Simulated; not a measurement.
According to PBEsol in a plane-wave PAW code, MoPt in the rock salt structure (Fm-3m) relaxes to a = 5.182 Å. Pt has 6 nearest neighbours from 2.59 Å (octahedral); Mo has 6 nearest neighbours from 2.59 Å (octahedral). Its formation energy from the elements is 75 kJ/mol of atoms, with no fitted shifts.

Electronic character: metallic (no gap). Gap from PBEsol with spin–orbit coupling: none (metallic).

The bulk modulus is 2200 kbar. The relaxed-ion elastic constants in GPa are C11 = 277, C12 = 192, C44 = 6.4. The elastic constants imply a Debye temperature near 138 K. The highest mode at Γ lies at 118 cm^-1.

The start of the workflow was typed in or built on a structure type; neither database checked (COD, Materials Project) lists it. Its standing as an ambient phase is unchecked. Symmetry was held in the PBEsol relaxation; of distortions, only those at the zone centre were tested. The run is not spin-polarised. Its formation energy is positive at this level, so the cell may be metastable or incomplete. As this level gives no gap, shear constants depend on the k-mesh and smearing (Fermi–Dirac, 0.1 eV here). As this level gives no gap, phonon frequencies hold no LO–TO term and depend on the k-mesh and smearing (Fermi–Dirac, 0.1 eV here). The references are the lowest solids computed at this level, not always the standard phases. Spin–orbit coupling is left out wherever it is not named.

Potentials: the earlier of the program's two PAW sets. The files were generated under PBE; for other functionals the program regenerates the frozen cores, and for LDA and PBEsol the local potential too.
